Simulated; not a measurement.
PbO (P4/nmm), relaxed and computed with several functionals (plane waves, PAW).

```json
[
 {"functional": "LDA", "a (Å)": "3.944", "c (Å)": "4.893", "V (Å³/atom)": "19.02", "gap (eV)": "1.05", "ΔH_f (eV/atom)": "-1.14"},
 {"functional": "PBE+D3(BJ)", "a (Å)": "___", "c (Å)": "___", "V (Å³/atom)": "___", "gap (eV)": "___", "ΔH_f (eV/atom)": "___"},
 {"functional": "r²SCAN+D4", "a (Å)": "3.984", "c (Å)": "5.120", "V (Å³/atom)": "20.32", "gap (eV)": "1.64", "ΔH_f (eV/atom)": "-1.24"}
]
```

**Question.** Some entries are withheld; supply them.

**Answer.** 
- PBE+D3(BJ), a (Å): 4.034
- PBE+D3(BJ), c (Å): 4.996
- PBE+D3(BJ), V (Å³/atom): 20.33
- PBE+D3(BJ), gap (eV): 1.27
- PBE+D3(BJ), ΔH_f (eV/atom): -1.08

Weakly bound layers, chains or molecules computed without a dispersion correction, so cells and soft constants are ill determined: PbO, P4/nmm (Pb on 2c, O on 2a) with LDA. All cells were relaxed under the symmetry of their starts (and spin orders); stability against distortions was not tested throughout. Scalar-relativistic: spin–orbit coupling is off unless named, which matters more the heavier the elements.

Potentials: the later of the program's two PAW sets.

The program is a plane-wave DFT code.

Formation energies count from the lowest solids of the elements computed at the same level, not from gases.
